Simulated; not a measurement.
SnSb (rock salt)

```yaml
crystal:
  lattice:
    - [0.00000, 3.01957, 3.01957]
    - [3.01957, 0.00000, 3.01957]
    - [3.01957, 3.01957, 0.00000]
  atoms:
    - { symbol: Sn, position: [0.50000, 0.50000, 0.50000] }
    - { symbol: Sb, position: [0.00000, 0.00000, 0.00000] }
```

A phonon eigenvector at Γ is frozen into this cell: atom i moves by Q times the vector below, so Q is the largest atomic displacement, in Å. The cell is held. It is one choice among 3 degenerate patterns.

```json
[
 {"atom": "Sn1", "x": "0.000", "y": "0.000", "z": "-1.000"},
 {"atom": "Sb2", "x": "0.000", "y": "0.000", "z": "0.975"}
]
```

Method: LDA (plane waves to 420 eV, PAW, scalar-relativistic). k mesh 13×13×13 (Γ-centred), Fermi-Dirac smearing 0.05 eV. E stands for the smeared free energy. With partly filled bands, energies and forces of such displacements shift with the k mesh and the smearing. SnSb was relaxed with its symmetry unable to fall. Spin-orbit coupling is left out, though Sb is heavy. ΔE is measured from the undisplaced structure. The last digit holds for this mesh only.

```
Q (Å)    ΔE (meV/cell)
-------  -------------
-0.2800       withheld
-0.2333          388.3
-0.1867          200.2
-0.1400           89.7
-0.0933           32.0
-0.0467            6.8
0.0000             0.0
0.0467             6.8
0.0933            32.0
0.1400            89.7
0.1867           200.2
0.2333           388.3
0.2800        withheld
```

**Question.** Fit an even polynomial form (powers 2, 4, 6) to the given rows and predict ΔE at Q = 0.2800.

**Answer.** Least squares on the 11 given rows: ΔE = (2949)·Q² + (86120)·Q⁴ + (-169600)·Q⁶, in meV/cell with Q in Å; root-mean-square residual 0.06 meV/cell. At 0.2800 the fit gives 678.8 meV/cell; the calculation gives 685.2 meV/cell, so the extrapolation is off by -6.4 (-0.9 %). The quadratic term alone would give 231.2 meV/cell.

(A displaced cell: forces are minus the slopes of the energy, force constants its curvatures, and phonons follow from these.)
